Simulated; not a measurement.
Formation energies at 0 K from PBEsol in a plane-wave PAW code, against the elements in the same set-up, with no fitted corrections:

```csv
phase,ΔH_f (eV/atom)
"Co3C, Fm-3m (C on 4a, Co on 4b, Co on 8c)",0.887
"CoC, rock salt",0.713
```

Question: Is Co2C, P-3m1 (C on 1a, Co on 2d) stable against these phases and the elements? Estimate its formation energy too.

Answer: Its ΔH_f is 0.210 eV/atom. The lowest competing mixture is 0.67 Co + 0.33 C (fractions of atoms) at 0.000 eV/atom, so it lies 210 meV/atom above it and would decompose. The compounds compared are all hypothetical cells; the known orthorhombic carbides Co2C and Co3C were not among them, and including them could change the distance to the lowest mixture.

Spin orders computed, not proven ground states: Co3C, Fm-3m (C on 4a, Co on 4b, Co on 8c) ferromagnetic. Constructed cells (a structure type filled with these elements, in neither database checked): Co2C, P-3m1 (C on 1a, Co on 2d); Co3C, Fm-3m (C on 4a, Co on 4b, Co on 8c). Typed or built starts, not in the databases checked: CoC, rock salt. Began spin-polarised and lost the moments: Co2C, P-3m1 (C on 1a, Co on 2d). Began spin-polarised and kept only a weak moment (0.06 μB per cell): CoC, rock salt. All cells were relaxed under the symmetry of their starts (and spin orders); stability against distortions was not tested throughout.

Potentials: the earlier of the program's two PAW sets. The files were generated under PBE; for other functionals the program regenerates the frozen cores, and for LDA and PBEsol the local potential too.

Formation energies count from the lowest solids of the elements computed at the same level, not from gases.
